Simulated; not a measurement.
TiCdO3 (space group R-3)

```
TiCdO3
1.0
    2.59070     1.49574     4.86991
   -2.59070     1.49574     4.86991
    0.00000    -2.99149     4.86991
Ti Cd O
2 2 6
Direct
  0.85043   0.85043   0.85043
  0.14957   0.14957   0.14957
  0.63673   0.63673   0.63673
  0.36327   0.36327   0.36327
  0.80193   0.43820   0.03650
  0.19807   0.56180   0.96350
  0.03650   0.80193   0.43820
  0.96350   0.19807   0.56180
  0.43820   0.03650   0.80193
  0.56180   0.96350   0.19807
```

Calculation: LDA (plane waves to 420 eV, PAW, scalar-relativistic). DFPT wavenumbers on a 6×6×6 k mesh, in cm⁻¹; i marks imaginary ones, q is in fractions of the reciprocal vectors of the cell shown, and the three acoustic modes at Γ are left out. The non-analytic (LO-TO) term is not included, so polar modes at Γ have their transverse values. TiCdO3 is run without spin polarisation. TiCdO3 was relaxed with its symmetry unable to fall.

Task: Is the structure dynamically stable at Γ?

Result: No imaginary mode at these points (lowest 117 cm⁻¹ at Γ); other wave vectors were not tested.

Task: List the wavenumbers at Γ, with degeneracies.

Result: 
| q | wavenumbers (cm⁻¹) |
|---|---|
| Γ | 117, 144 (×2), 178 (×2), 188, 222, 241 (×2), 284 (×2), 325 (×2), 334, 368, 399 (×2), 464, 465 (×2), 498, 499 (×2), 603 (×2), 683, 693 |
